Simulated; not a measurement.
# YAlCl3: settings compared

Input:

```yaml
crystal:
  lattice:
    - [2.294187, 3.973644, 0.0]
    - [-2.294187, 3.973644, 0.0]
    - [0.0, 0.0, 13.116763]
  atoms:
    - { symbol: "Y", position: [0.0, 0.0, 0.0] }
    - { symbol: "Y", position: [0.0, 0.0, 0.5] }
    - { symbol: Al, position: [0.3333, 0.3334, 0.25] }
    - { symbol: Al, position: [0.6666, 0.6667, 0.75] }
    - { symbol: Cl, position: [0.0, 0.0, 0.25] }
    - { symbol: Cl, position: [0.0, 0.0, 0.75] }
    - { symbol: Cl, position: [0.3333, 0.3334, 0.077] }
    - { symbol: Cl, position: [0.6666, 0.6667, 0.577] }
    - { symbol: Cl, position: [0.3333, 0.3334, 0.423] }
    - { symbol: Cl, position: [0.6667, 0.6667, 0.923] }
  symmetry: { tolerance: 0.0003 }
kpoints:
  mp_grid: { grid: [5, 5, 2], shift: [0, 0, 0] }
magnetization:
  spin_polarized: false
scf:
  occupations: { method: fermi_dirac }
hamiltonian:
  pseudopotentials: { kind: paw }
  xc: pbe
basis:
  ecutwfc: 420
output:
  forces: true
  stress: true
  eigenvalues: true
```

Run with:

```bash
dft run input.yaml --threads 1 --pin off --max-ram 2560MiB --backend cpu --events-out ev --progress --plain --runs-dir out
```

Origin of the cell: a known structure type with other elements, at an estimated volume, so it need not be a known compound.

The smearing width isn't typed, so it takes its default of 0.1 eV.

Output of this run (shortened):

```
Warning: the atoms were moved onto the symmetric positions of the space group found under crystal.symmetry.tolerance 3.0e-4 (fractional; no operation is sought that the atoms, as they stand i […]
Pseudopotentials: kind: paw
Pseudopotential: Y, paw, valence charge 11, recommended cutoff 420 eV (normal), Y.paw
Pseudopotential: Al, paw, valence charge 3, recommended cutoff 420 eV (normal), Al.paw
Pseudopotential: Cl, paw, valence charge 7, recommended cutoff 420 eV (normal), Cl.paw
Functional definition: PBE
  exchange = pbe_x(kappa = kappa, mu = beta*pi^2/3)
  correlation = pbe_c(beta = beta)
Crystal: 10 atoms, lattice volume = 239.152 Å³
Basis set: ecut = 420 eV, 4693 PW (Γ), exchange–correlation on 64×64×180 points (8 copies of the dense FFT grid, shifted against one another)
Bands: 45, of which v1, the nominal top of the filled ones, is band 35 counted from 1 (34 counted from 0)
Symmetry: 24 space group operations
[… 8 lines left out …]
Initial density: superposition of atomic densities (neutral atoms: chi_scale 0, normalization atom), corrected by the library's trained network
Functional: x = pbe(κ = 0.804, μ = 0.219515), c = pbe(β = 0.066725)
SCF iter   1: F=—  HF=-15257.166382 eV  Δρ=3.57e-3  dr2=4.05e-2
SCF iter   2: F=—  HF=-15257.164701 eV  Δρ=2.01e-3  dr2=1.41e-2
SCF iter   3: F=—  HF=-15257.164888 eV  Δρ=3.47e-4  dr2=7.03e-4
SCF iter   4: F=—  HF=-15257.164908 eV  Δρ=1.14e-4  dr2=7.78e-5
SCF iter   5: F=—  HF=-15257.165197 eV  Δρ=4.24e-5  dr2=8.20e-6
SCF iter   6: F=—  HF=-15257.165199 eV  Δρ=1.15e-5  dr2=6.41e-7
SCF iter   7: F=-15257.165199 eV  HF=-15257.165199 eV  Δρ=3.80e-6  dr2=8.96e-8
SCF 1 converged in 7 iterations: F = -15257.165199 eV  dr2 = 8.96e-8
SCF converged after 7 iterations
Free energy (F): -15257.165199 eV
Harris-Foulkes:  -15257.165199 eV  (|F-HF|=3.35e-8)
Internal energy: -15256.875085 eV  (E = F + TS)
E sigma→0 (E₀):  -15257.020142 eV
Entropy (-TS):   -0.290114 eV (-29.011 meV/atom)
Fermi energy:    8.484700 eV
--- Per-component energies (eV) ---
  E_band       = -369.784775
  E_kinetic    = 1631.111348
  E_local      = -3089.367084  (includes V_loc(G=0)·N_el)
  E_nonlocal   = 296.430389
  E_hartree    = 1038.528224
  E_xc         = -1070.642438
  E_vxc        = -1190.657096  (∫ρ·V_xc dr)
  E_paw        = -10540.766899  (= ΣΔE_a)
  E_vpaw       = -94.351956  (= ΣTr[D̂ρ^β])
  E_aug_tail   = 0.000549  (compensation charges beyond the density's cutoff)
  E_ewald      = -3522.169173
  E_smearing   = -0.290114  (= −TS)
  Σ components = -15257.165199   (vs F -15257.165199, Δ=0.00e0)
--- Forces (eV/Å), atoms counted from 1 ---
  atom   1  Y      0.000000     0.000000    -0.000000
  atom   2  Y      0.000000     0.000000     0.000000
  atom   3  Al     0.000000     0.000000     0.000000
[… 2 lines left out …]
  atom   6  Cl     0.000000     0.000000     0.000000
  atom   7  Cl     0.000000     0.000000    -1.981373
  atom   8  Cl    -0.000000    -0.000000    -1.981373
  atom   9  Cl     0.000000     0.000000     1.981373
  atom  10  Cl    -0.000000    -0.000000     1.981373
  max |Σ_I F_I| component: 7.86e-17 eV/Å
--- Stress (GPa, compression-positive) ---
        2.048926       0.000000       0.000000
        0.000000       2.048926       0.000000
        0.000000       0.000000      12.552448
  P = ⅓ Tr σ = 5.5501 GPa (55.501 kbar)
```

The same input was run again with these changes:

1. `scf.n_extra_bands` default → 32
2. `hamiltonian.pseudopotentials` { kind: paw } → { kind: nc }; `scf.convergence.dr2_threshold` default → 1.0e-05; `hamiltonian.hubbard` default → { sites: [{ species: "Y", l: d, u_eff: 2.0 }], double_counting: fll }
3. `hamiltonian.dispersion` default → d3bj
4. `magnetization` { spin_polarized: false } → default; `crystal.atoms[0].spin` default → 2.0; `scf.max_iter` default → 50; typed moments: Y1 2

```json
{"run": "base", "end": "converged", "SCF iterations": "7", "P (GPa)": "5.55", "max force component (eV/Å)": "1.981", "moment (μB)": "–", "ΔE(σ→0) (meV/atom)": "0"}
{"run": "1", "end": "converged", "SCF iterations": "7", "P (GPa)": "5.55", "max force component (eV/Å)": "1.981", "moment (μB)": "–", "ΔE(σ→0) (meV/atom)": "0.00"}
{"run": "2", "end": "converged", "SCF iterations": "9", "P (GPa)": "6.62", "max force component (eV/Å)": "1.960", "moment (μB)": "–", "ΔE(σ→0) (meV/atom)": "–"}
{"run": "3", "end": "converged", "SCF iterations": "7", "P (GPa)": "3.85", "max force component (eV/Å)": "1.979", "moment (μB)": "–", "ΔE(σ→0) (meV/atom)": "–"}
{"run": "4", "end": "input refused", "SCF iterations": "0", "P (GPa)": "–", "max force component (eV/Å)": "–", "moment (μB)": "–", "ΔE(σ→0) (meV/atom)": "–"}
```

Energies are compared only where functional, datasets, charge and starting cell are the same.

Not properties of the system: run 2 (too coarse or loose: `scf.convergence.dr2_threshold` = 1.0e-05).


Run 2: the SCF threshold is loose for forces; the cutoff lies below the datasets' advice.

The base run took 6.1 s on 1 thread of Arm Neoverse V2 (shared host), peak memory 0.46 GiB, from the program's own first density.
